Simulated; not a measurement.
Ga2O3:
```
Ga2O3
1.0
    2.50050     1.44367     4.48296
   -2.50050     1.44367     4.48296
    0.00000    -2.88733     4.48296
Ga O
4 6
Direct
  0.85572   0.85572   0.85572
  0.14428   0.14428   0.14428
  0.64428   0.64428   0.64428
  0.35572   0.35572   0.35572
  0.75000   0.44722   0.05278
  0.25000   0.55278   0.94722
  0.05278   0.75000   0.44722
  0.94722   0.25000   0.55278
  0.44722   0.05278   0.75000
  0.55278   0.94722   0.25000
```

Relaxed with PBEsol. Special points in fractions of this cell's reciprocal vectors: Γ (0.000, 0.000, 0.000); T (0.500, 0.500, 0.500); H2 (0.764, 0.236, 0.500); H0 (0.500, -0.236, 0.236); L (0.500, 0.000, 0.000); S0 (0.368, -0.368, 0.000); S2 (0.632, 0.000, 0.368); F (0.500, 0.000, 0.500).

List the band energies nearest the valence-band maximum at these points for the unnamed program at the PBEsol level (PAW).

In eV from the valence-band maximum; about four levels below and three above (degenerate sets whole), none deeper than 8.9 eV; points with the same levels are listed once.

```csv
k,below,above
Γ,-0.32 -0.32 -0.26 -0.26,2.70 6.58 6.67
T,-0.31 -0.31 -0.31 -0.31,5.76 5.76 7.75 7.75
H2,-0.58 -0.58 -0.34 -0.34,6.60 6.60 7.14 7.14
L,-0.99 -0.99 -0.15 -0.15,6.31 6.31 6.62 6.62
S0,-0.63 -0.51 -0.49 -0.18,6.40 6.50 7.07
F,-0.87 -0.70 -0.25 -0.15,6.45 6.66 7.47
```

Space group R-3c (corundum). The cell was relaxed with PBEsol under the symmetry of its start. Scalar-relativistic: spin–orbit coupling is off unless named, which matters more the heavier the elements.

Potentials: the earlier of the program's two PAW sets. The files were generated under PBE; for other functionals the program regenerates the frozen cores, and for LDA and PBEsol the local potential too.
